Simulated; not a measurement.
SnO$_{2}$ (rutile, P4_2/mnm), DFT-PBE with PAW potentials, all energies at zero smearing, with the estimated change up to a 700 eV cutoff added, with one set of potentials and settings (totals compare only within such a set). Cell of 6 atoms (2 Sn, 4 O): -14318.007 eV.

```
element                            reference phase  E (eV/atom)
-------  -----------------------------------------  -----------
Sn                      Fd-3m, 2 atoms in the cell   -6024.2128
O        C2/m, 4 atoms in the cell, spin-polarised    -565.0000
```

Formation energy per atom, worked out: (-14318.007 − 2×(-6024.2128) − 4×(-565.0000))/6 = -1.597 eV/atom (-154 kJ per mol of atoms), at 0 K, without zero-point energy or fitted corrections.

Symmetry was held in the PBE relaxation. The references are the lowest solids computed at this level, not always the standard phases (solids in place of the gases). Spin–orbit coupling is left out wherever it is not named.

Potentials: the later of the program's two PAW sets.
